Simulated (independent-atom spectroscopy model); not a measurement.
Sn: photoelectron survey

Material: Sn, density 7.31 g/cm³ (nominal value). Simulated without chemical shifts from Dirac-Slater cross sections, dipole angular factors and TPP-2M paths; analyser transmission is flat. The TPP-2M gap parameter is set to 0, which shortens the paths if the solid is an insulator. Listed are full shells bound by more than 14 eV, with kinetic energy above 150 eV and area above 1 % of the strongest (a doublet is listed only if both partners pass the cuts on binding and kinetic energy, and then whole if its stronger partner passes 1 %); Auger lines and the 2s levels of N, O and F are left out, and shallow levels are bands in real solids.

Conditions: photon energy 1486.7 eV, 90° between source and analyser.

```csv
binding energy (eV),assignment,relative intensity
23.9,Sn 4d5/2,14.8
24.9,Sn 4d3/2,10.3
83.6,Sn 4p,25.8
137.1,Sn 4s,7.9
484.9,Sn 3d5/2,100.0
493.2,Sn 3d3/2,68.8
714.6,Sn 3p3/2,57.3
756.5,Sn 3p1/2,26.8
884.7,Sn 3s,18.3
```
